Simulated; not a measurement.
A starting guess for Cr₂C:

```yaml
crystal:
  lattice:
    - [3.71667, 0.00000, 0.00000]
    - [0.00000, 3.71667, 0.00000]
    - [0.00000, 0.00000, 5.67106]
  atoms:
    - { symbol: Cr, position: [0.00000, 0.00000, 0.00000] }
    - { symbol: Cr, position: [0.50000, 0.50000, 0.00000] }
    - { symbol: Cr, position: [0.50000, 0.00000, 0.27000] }
    - { symbol: Cr, position: [0.00000, 0.50000, 0.73000] }
    - { symbol: C, position: [0.50000, 0.00000, 0.70000] }
    - { symbol: C, position: [0.00000, 0.50000, 0.30000] }
```

Spin-polarised; directions of the starting spins, atom by atom: ↑ ↑ ↑ ↑ 0 0.

### Question
What pressure and largest force component does the unnamed program at the PBEsol level (PAW) find here?

### Answer
-36.2 GPa and 1.97 eV/Å.

### Question
Cell and atoms are relaxed under the start's symmetry. What changes?

### Answer
The volume shrinks by 32.0 % and the energy changes by -1189 meV/atom; space group P4/nmm. Structure at the end of this first relaxation, on a coarse k-mesh:
```yaml
crystal:
  lattice:
    - [3.07615, 0.00000, 0.00000]
    - [0.00000, 3.07615, 0.00000]
    - [0.00000, 0.00000, 5.62669]
  atoms:
    - { symbol: Cr, position: [0.00000, 0.00000, 0.00000] }
    - { symbol: Cr, position: [0.50000, 0.50000, 0.00000] }
    - { symbol: Cr, position: [0.50000, 0.00000, 0.35583] }
    - { symbol: Cr, position: [0.00000, 0.50000, 0.64417] }
    - { symbol: C, position: [0.50000, 0.00000, 0.71640] }
    - { symbol: C, position: [0.00000, 0.50000, 0.28360] }
```

A made-up cell: these elements were put on the sites of a structure type; neither database checked (COD, Materials Project) lists it. Its standing as an ambient phase is unchecked. Symmetry was held in the PBEsol relaxation; its stability against distortions is not shown here. The workflow began spin-polarised and lost its moments.

Potentials: the later of the program's two PAW sets.
